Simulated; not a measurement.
Input file:

```yaml
crystal:
  lattice:
    - [3.705502104, 0.0, 0.0]
    - [0.0, 3.705502104, 0.0]
    - [0.0, 0.0, 3.4291166234]
  atoms:
    - { symbol: Ca, position: [0.5, 0.5, 0.5] }
    - { symbol: H, position: [0.5, 0.0, 0.0] }
    - { symbol: H, position: [0.0, 0.5, 0.0] }
    - { symbol: Rh, position: [0.0, 0.0, 0.0] }
basis:
  ecutwfc: 420
kpoints:
  mp_grid: { grid: [12, 12, 12] }
hamiltonian:
  xc: pbesol
scf:
  occupations: { method: gaussian, width: 0.1 }
output:
  forces: true
  stress: true
  eigenvalues: true
```

It can be run as
```bash
dft run input.yaml --threads 1 --pin off --backend cpu --events-out ev --progress --plain --runs-dir out  # memory cap (--max-ram) not shown
```

Computed with DFT PBEsol, scalar-relativistic, plane waves, PAW.

Abridged output:

```
Pseudopotentials: kind: paw
Pseudopotential: Ca, paw, valence charge 10, recommended cutoff 420 eV (normal)
Pseudopotential: H, paw, valence charge 1, recommended cutoff 420 eV (normal)
Pseudopotential: Rh, paw, valence charge 17, recommended cutoff 420 eV (normal)
Functional definition: PBEsol
Crystal: 4 atoms, lattice volume = 47.084 Å³
Basis set: ecut = 420 eV, 923 PW (Γ), exchange–correlation on 50×50×48 points (8 copies of the dense FFT grid, shifted against one another)
Bands: 19, of which v1, the nominal top of the filled ones, is band 15 counted from 1 (14 counted from 0)
Symmetry: 16 space group operations
Space group: P4/mmm (ITA 123), of the structure as read, at distance tolerance 3.6e-5 Å
k-points: 196 of 1728
Initial density: superposition of atomic densities (neutral atoms: chi_scale 0, normalization atom), corrected by the library's trained network
Initial wavefunctions: pseudopotential atomic-orbital guess
Functional: x = pbesol(κ = 0.804, μ = 0.12345679), c = pbesol(β = 0.046)
SCF iter   1: F=—  HF=-8166.006701 eV  |F-HF|=—  |Δ(HF+E_count)|=         —  Δρ=9.96e-3  dr2=2.82e-2  ethr=1.77e-3  ⟨swp⟩=6.0  Hψ=19215  notcnv=0
SCF iter   2: F=—  HF=-8165.998608 eV  |F-HF|=—  |Δ(HF+E_count)|=   8.09e-3  Δρ=4.88e-3  dr2=8.07e-3  ethr=9.73e-5  ⟨swp⟩=1.8  Hψ=6705  notcnv=0  defer=10
SCF iter   3: F=—  HF=-8165.997106 eV  |F-HF|=—  |Δ(HF+E_count)|=   1.50e-3  Δρ=2.78e-3  dr2=4.69e-3  ethr=2.78e-5  ⟨swp⟩=2.0  Hψ=4935  notcnv=0  defer=11
SCF iter   4: F=—  HF=-8165.996420 eV  |F-HF|=—  |Δ(HF+E_count)|=   6.86e-4  Δρ=5.74e-4  dr2=1.66e-4  ethr=1.62e-5  ⟨swp⟩=2.0  Hψ=4630  notcnv=0  defer=10
SCF iter   5: F=—  HF=-8165.996389 eV  |F-HF|=—  |Δ(HF+E_count)|=   3.09e-5  Δρ=1.94e-4  dr2=3.24e-5  ethr=5.73e-7  ⟨swp⟩=2.6  Hψ=5699  notcnv=0  defer=10
SCF iter   6: F=—  HF=-8165.996380 eV  |F-HF|=—  |Δ(HF+E_count)|=   8.71e-6  Δρ=7.68e-5  dr2=7.15e-6  ethr=1.12e-7  ⟨swp⟩=1.9  Hψ=3885  notcnv=0  defer=10
SCF iter   7: F=—  HF=-8165.996378 eV  |F-HF|=—  |Δ(HF+E_count)|=   1.59e-6  Δρ=5.58e-5  dr2=2.35e-6  ethr=2.46e-8  ⟨swp⟩=2.8  Hψ=5506  notcnv=0  defer=10
SCF iter   8: F=-8165.996378 eV  HF=-8165.996378 eV  |F-HF|=1.38e-8  |Δ(HF+E_count)|=   4.08e-7  Δρ=4.91e-6  dr2=2.16e-8  ethr=3.45e-10  ⟨swp⟩=4.4  Hψ=15931  notcnv=0
SCF 1 converged in 8 iterations: F = -8165.996378 eV  dr2 = 2.16e-8
SCF converged after 8 iterations
Free energy (F): -8165.996378 eV
Harris-Foulkes:  -8165.996378 eV  (|F-HF|=1.38e-8)
Internal energy: -8165.988666 eV  (E = F + TS)
E sigma→0 (E₀):  -8165.992522 eV
Entropy (-TS):   -0.007712 eV (-1.928 meV/atom)
Fermi energy:    11.263397 eV
--- Per-component energies (eV) ---
  E_band       = -353.774427
  E_kinetic    = 880.162856
  E_local      = -2974.054718  (includes V_loc(G=0)·N_el)
  E_nonlocal   = 426.358728
  E_hartree    = 1062.856927
  E_xc         = -374.307518
  E_vxc        = -471.600921  (∫ρ·V_xc dr)
  E_paw        = -4363.161479  (= ΣΔE_a)
  E_vpaw       = -340.348033  (= ΣTr[D̂ρ^β])
  E_aug_tail   = -0.001511  (compensation charges beyond the density's cutoff)
  E_ewald      = -2824.236946
  E_core_change = 0.394994  (= ΣΔE_core)
  E_smearing   = -0.007712  (= −TS)
--- Forces (eV/Å), atoms counted from 1 ---
  atom   1  Ca     0.00000000     0.00000000     0.00000000
  atom   2  H      0.00000000     0.00000000     0.00000000
  atom   3  H      0.00000000     0.00000000     0.00000000
  atom   4  Rh     0.00000000     0.00000000     0.00000000
--- Stress (GPa, compression-positive) ---
       -8.633594       0.000000       0.000000
        0.000000      -8.633594       0.000000
        0.000000       0.000000      -1.950778
  P = ⅓ Tr σ = -6.4060 GPa (-64.060 kbar)
--- Band table (eV; the first three rows and the last of 196) ---
  k-point 0: bands = ["-66.5339", "-34.5815", "-34.5815", "-34.2948", "-29.1460", "-10.1893", "-10.1878", "-10.1878", "2.8597", "4.8131", "8.1950", "9.5238", "10.0142", "10.0142", "13.9654", "14.1787", "16.6454", "16.6454", "16.7506"]
  k-point 1: bands = ["-66.5338", "-34.5813", "-34.5813", "-34.2966", "-29.1440", "-10.2131", "-10.1859", "-10.1859", "2.9351", "4.8417", "8.2620", "9.5379", "9.9792", "9.9792", "13.9915", "14.1351", "15.8473", "15.8473", "16.7272"]
  k-point 2: bands = ["-66.5336", "-34.5810", "-34.5810", "-34.3015", "-29.1384", "-10.2775", "-10.1807", "-10.1807", "3.1478", "4.9214", "8.4535", "9.5770", "9.8861", "9.8861", "13.9285", "14.0051", "15.1144", "15.1144", "16.6488"]
  k-point 195: bands = ["-66.5317", "-34.5960", "-34.5960", "-34.3186", "-29.0967", "-10.4642", "-10.2894", "-10.2894", "6.7694", "6.7694", "8.5905", "8.8129", "8.8129", "9.7023", "10.4072", "11.9944", "14.8846", "17.1794", "17.4431"]
```

The calculation finished and met its thresholds.

Run time: the PBEsol single point behind this (4 atoms in its input) took 4.4 s on one thread (processor not recorded). The program was a development build.
